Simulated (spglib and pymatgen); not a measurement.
**Cu$_{2}$WSe$_{4}$ in I-42m**

Space group I-42m (No. 121); a = b = 5.560 Å, c = 11.214 Å, α = β = γ = 90.00°

```csv
atom,site,symmetry,x,y,z
Cu,4c,222.,0.0000,0.5000,0.0000
W,2a,-42m,0.0000,0.0000,0.0000
Se,8i,..m,0.2578,0.2578,0.3749
```

Task: Do the factor-group analysis of the Γ-point phonons.

Result: Point group -42m, 7 atoms in the primitive cell, 21 modes. Γ = 2A1 + 2A2 + B1 + 4B2 + 6E. Acoustic: B2 + E. IR active: 3B2 + 5E. Raman active: 2A1 + B1 + 3B2 + 5E. Silent: 2A2. (Labels as in phonopy's character tables, standard setting.)

Task: State what symmetry allows for the dielectric, piezoelectric and elastic tensors.

Result: 
```
Property                                                                                Value
------------------------  -------------------------------------------------------------------
Point group                                                                              -42m
Centre of inversion                                                                        no
Chiral (Sohncke) group                                                                     no
Spontaneous polarisation                                                            forbidden
Dielectric tensor                                       2 independent; non-zero ε11, ε22, ε33
Piezoelectric tensor                                    2 independent; non-zero d14, d25, d36
Elastic tensor            6 independent; non-zero C11, C12, C13, C22, C23, C33, C44, C55, C66
```

(Cartesian frame: a along x, b in the xy plane; Voigt indices.)

Coordinates from mp-1025340 of the Materials Project (computed, not measured). Analysis: spglib and pymatgen, 0.01 Å.
